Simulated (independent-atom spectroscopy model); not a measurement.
# X-ray reflectivity of Be / HfO₂ / La / Pd / MgO

Calculated: specular X-ray reflectivity by Parratt recursion with Névot-Croce roughness and Henke factors; no beam divergence or background; θ is the grazing angle of incidence, not 2θ. Photon energy 8047.8 eV; layers from the top.

| layer | density (g/cm³) | thickness (nm) | roughness of its top (nm) |
| --- | --- | --- | --- |
| Be | 1.68 | 2.39 | 0.14 |
| HfO₂ | 9.5 | 5.81 | 0.61 |
| La | 6.01 | 7.98 | 0.58 |
| Pd | 11.87 | 7.07 | 0.68 |
| MgO | 3.58 | substrate | 0.58 |

(θ (°), log₁₀ R): (0.090, -0.01), (0.130, -0.02), (0.170, -0.02), (0.210, -0.03), (0.250, -0.05), (0.290, -0.07), (0.330, -0.14), (0.370, -0.39), (0.410, -1.17), (0.450, -0.48), (0.490, -0.48), (0.530, -0.80), (0.570, -1.75), (0.610, -2.06), (0.650, -1.61), (0.690, -1.76), (0.730, -2.35), (0.770, -3.60), (0.810, -3.13), (0.850, -3.16), (0.890, -3.36), (0.930, -2.83), (0.970, -2.51), (1.010, -2.43), (1.050, -2.57), (1.090, -2.95), (1.130, -3.79), (1.170, -3.90), (1.210, -3.30), (1.250, -3.19), (1.290, -3.38), (1.330, -3.85), (1.370, -4.02), (1.410, -3.69), (1.450, -3.63), (1.490, -3.92), (1.530, -4.69), (1.570, -4.26), (1.610, -3.82), (1.650, -3.78), (1.690, -4.06), (1.730, -4.98), (1.770, -5.00), (1.810, -4.27), (1.850, -4.15), (1.890, -4.34), (1.930, -4.74), (1.970, -4.76), (2.010, -4.55), (2.050, -4.60), (2.090, -5.03), (2.130, -6.93), (2.170, -5.35), (2.210, -4.95), (2.250, -5.02), (2.290, -5.52), (2.330, -7.44), (2.370, -5.61), (2.410, -5.31), (2.450, -5.41)

The reflectivity stays below one half from 0.37° on. Away from its ends the grid shows 11 minima deeper than 0.02 in log₁₀ R, and log₁₀ R is -5.4 at 2.45°.
